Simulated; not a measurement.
Mo2H2NO2:
```yaml
crystal:
  lattice:
    - [2.82764, 0.00000, 0.00000]
    - [-1.41382, 2.44881, 0.00000]
    - [0.00000, 0.00000, 42.00000]
  atoms:
    - { symbol: H, position: [0.33333, 0.66667, 0.40804] }
    - { symbol: O, position: [0.33333, 0.66667, 0.43135] }
    - { symbol: Mo, position: [0.66667, 0.33333, 0.46549] }
    - { symbol: N, position: [0.00000, 0.00000, 0.50000] }
    - { symbol: Mo, position: [0.33333, 0.66667, 0.53451] }
    - { symbol: O, position: [0.66667, 0.33333, 0.56865] }
    - { symbol: H, position: [0.66667, 0.33333, 0.59196] }
```
The layer is periodic in x and y and isolated along z.

Relaxed with PBE.

### Question
All from PBE in a plane-wave PAW code, unless another level is named. Give the electronic character.

### Answer
metallic.

### Question
What about the work function?

### Answer
2.28 eV.

### Question
Predict the gap with spin–orbit coupling.

### Answer
none.

Space group P-3m1 (M2XT2 MXene (fcc sites)-type). The layer was typed in or built on a layer type; whether it exists free-standing was not checked. Symmetry was held in the PBE relaxation; its stability against distortions is not shown here. The workflow began spin-polarised and lost its moments. No Hubbard U is applied. Spin–orbit coupling is left out wherever it is not named.

Potentials: the later of the program's two PAW sets.
